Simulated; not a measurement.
Q: Ca (bcc (W type), Im-3m) is relaxed with the unnamed program at the PBEsol level (PAW). What lattice parameters of the conventional cell result?

A: a = 4.322 Å.

This is a known high-temperature phase of the composition, computed here at zero pressure and temperature. Symmetry was held in the PBEsol relaxation; whether a distortion lowers the energy is not shown.

Potentials: the earlier of the program's two PAW sets. The files were generated under PBE; for other functionals the program regenerates the frozen cores, and for LDA and PBEsol the local potential too.
